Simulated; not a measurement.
**Property card for two-dimensional MoP4Si2**

MoP4Si2:
```yaml
crystal:
  lattice:
    - [3.47124, 0.00000, 0.00000]
    - [-1.73562, 3.00618, 0.00000]
    - [0.00000, 0.00000, 45.00000]
  atoms:
    - { symbol: P, position: [0.33333, 0.66667, 0.39583] }
    - { symbol: Si, position: [0.66667, 0.33333, 0.41858] }
    - { symbol: P, position: [0.66667, 0.33333, 0.46838] }
    - { symbol: Mo, position: [0.00000, 0.00000, 0.50000] }
    - { symbol: P, position: [0.66667, 0.33333, 0.53162] }
    - { symbol: Si, position: [0.66667, 0.33333, 0.58142] }
    - { symbol: P, position: [0.33333, 0.66667, 0.60417] }
```
Free-standing layer in the xy plane with vacuum along z and no interaction between images.

Method: PBE in a plane-wave PAW code. Lattice and atoms are relaxed at this level; other levels are named.

### Structure

In-plane lattice: a = 3.471 Å
Distance between the outermost nuclei: 9.37 Å

### Electronic structure

- Band gap = 0.68 eV (direct)
- Valence-band maximum = at K
- Conduction-band minimum = at K
- Ionisation potential (Kohn–Sham) = 5.26 eV
- Electron affinity (Kohn–Sham) = 4.58 eV
- Electron effective mass, in the valley at K = 0.32 mₑ
- Hole effective mass, in the valley at K = 0.35 mₑ
- Electron effective mass with spin–orbit coupling, in the valley at K = band 1: 0.28 mₑ; band 2: 0.36 mₑ
- Hole effective mass with spin–orbit coupling, in the valley at K = 0.30 mₑ
- Gap with spin–orbit coupling = 0.61 eV

Space group P-6m2 (MA2Z4 (prismatic core, outer Z over the empty site)-type). The layer was typed in or built on a layer type; whether it exists free-standing was not checked. The cell was relaxed with PBE under the symmetry of its start; its stability against distortions is not shown here. No spin polarisation was allowed. Scalar-relativistic: spin–orbit coupling is off unless named, which matters more the heavier the elements.

Potentials: the later of the program's two PAW sets.
